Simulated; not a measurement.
BAsO₄: other elements on the same sites

All numbers below come from DFT r2SCAN, scalar-relativistic, plane waves, PAW. (500 eV cutoff, 8×8×8 k-mesh, Gaussian smearing of 0.02 eV, no spin polarisation)

Reference structure (relaxed):

```cif
data_structure
_symmetry_space_group_name_H-M 'P 1'
_symmetry_Int_Tables_number 1
_cell_length_a 4.6547
_cell_length_b 4.6547
_cell_length_c 4.6547
_cell_angle_alpha 122.390
_cell_angle_beta 122.390
_cell_angle_gamma 85.909
_cell_volume 68.55
loop_
_atom_site_label
_atom_site_type_symbol
_atom_site_fract_x
_atom_site_fract_y
_atom_site_fract_z
_atom_site_occupancy
B1 B 0.75000 0.25000 0.50000 1
As1 As 0.00000 0.00000 0.00000 1
O1 O 0.40798 0.29039 0.43336 1
O2 O 0.70961 0.14297 0.11758 1
O3 O 0.85703 0.97461 0.56664 1
O4 O 0.02539 0.59202 0.88242 1
```

Each substitution replaces an element on all its sites; cell and atoms are then relaxed within the symmetry of the start. The crystals needn't be the stable forms of their compositions. Lengths are those of the primitive cell. Mesh and smearing follow each crystal's size and gap, and all runs are without spin polarisation.

Spin-orbit coupling is left out, which matters for the bands and energies of heavy elements.

**Question.** Give the relaxed structure after As→N.

**Answer.**
```cif
data_structure
_symmetry_space_group_name_H-M 'P 1'
_symmetry_Int_Tables_number 1
_cell_length_a 4.1235
_cell_length_b 4.1235
_cell_length_c 4.1235
_cell_angle_alpha 122.008
_cell_angle_beta 122.008
_cell_angle_gamma 86.556
_cell_volume 47.98
loop_
_atom_site_label
_atom_site_type_symbol
_atom_site_fract_x
_atom_site_fract_y
_atom_site_fract_z
_atom_site_occupancy
B1 B 0.75000 0.25000 0.50000 1
N1 N 0.00000 0.00000 0.00000 1
O1 O 0.35703 0.29526 0.40282 1
O2 O 0.70474 0.10757 0.06177 1
O3 O 0.89243 0.95421 0.59718 1
O4 O 0.04579 0.64297 0.93823 1
```
It takes space group I-4 (No. 82, tetragonal). The conventional cell has a = 3.998 Å, b = 3.998 Å, c = 6.004 Å, α = 90.00°, β = 90.00°, γ = 90.00°. Around B (site symmetry -4) lie 4 O at 1.48 Å. N (site symmetry -4) is surrounded by 4 O at 1.37 Å. O (site symmetry 1) is surrounded by 1 N at 1.37 Å and 1 B at 1.48 Å.

**Question.** Give the relaxed structure after B→Al, O→S.

**Answer.**
```cif
data_structure
_symmetry_space_group_name_H-M 'P 1'
_symmetry_Int_Tables_number 1
_cell_length_a 6.0177
_cell_length_b 6.0177
_cell_length_c 6.0177
_cell_angle_alpha 123.320
_cell_angle_beta 123.320
_cell_angle_gamma 84.339
_cell_volume 145.58
loop_
_atom_site_label
_atom_site_type_symbol
_atom_site_fract_x
_atom_site_fract_y
_atom_site_fract_z
_atom_site_occupancy
Al1 Al 0.75000 0.25000 0.50000 1
As1 As 0.00000 0.00000 0.00000 1
S1 S 0.36295 0.35398 0.45968 1
S2 S 0.64602 0.10570 0.00897 1
S3 S 0.89430 0.90327 0.54032 1
S4 S 0.09673 0.63705 0.99103 1
```
It takes space group I-4 (No. 82, tetragonal). Conventional cell: a = 5.713 Å, b = 5.713 Å, c = 8.920 Å, α = 90.00°, β = 90.00°, γ = 90.00°. Around Al (site symmetry -4) lie 4 S at 2.27 Å. As (site symmetry -4) has 4 S at 2.18 Å as nearest neighbours. S (site symmetry 1) has 1 As at 2.18 Å and 1 Al at 2.27 Å as nearest neighbours.

Time and hardware: 5 of the runs behind this (inputs of 6 atoms) needed 48 s to 30 min of wall time each (median 2.4 min), on one thread of Arm Neoverse V1. Launch command: `dft run input.yaml --threads 1 --pin off --max-ram 2560MiB --backend cpu --events-out ev --progress --plain --runs-dir out`. The hosts were shared, and the program was a development build.
